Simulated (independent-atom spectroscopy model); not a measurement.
Calculated: angle-resolved photoelectron peak ratio of a uniform film on a substrate, with effective attenuation lengths from TPP-2M inelastic mean free paths (nominal band gaps) corrected for elastic scattering by the single-scattering albedo, Dirac-Hartree-Slater cross sections, magic-angle geometry in the dipole approximation. Angles are from the surface normal. Film NiO (6.37 g/cm³) on GaAs (5.32 g/cm³), photon energy 9251.7 eV, peaks Ni 1s (film) and As 2s (substrate).

Attenuation lengths: 1.42 nm for the film peak in the film, 9.27 nm for the substrate peak in the film and 11.0 nm in the substrate.

Question: The model is R = R∞·[1 − exp(−d/(L_f cos θ))]/exp(−d/(L_s cos θ)), with L_f and L_s the lengths of the film and substrate peaks in the film, and R∞ = 2.488 the ratio of the two bulk signals. How thick is the film?

```tsv
emission angle (°)	film/substrate ratio
0	1.01
10	1.02
20	1.06
30	1.14
40	1.26
45	1.34
50	1.45
55	1.58
```

Answer: d = 0.67 nm. At normal emission 1 − exp(−d/L_f) = 0.377 and exp(−d/L_s) = 0.930, which gives R ≈ 1.01.
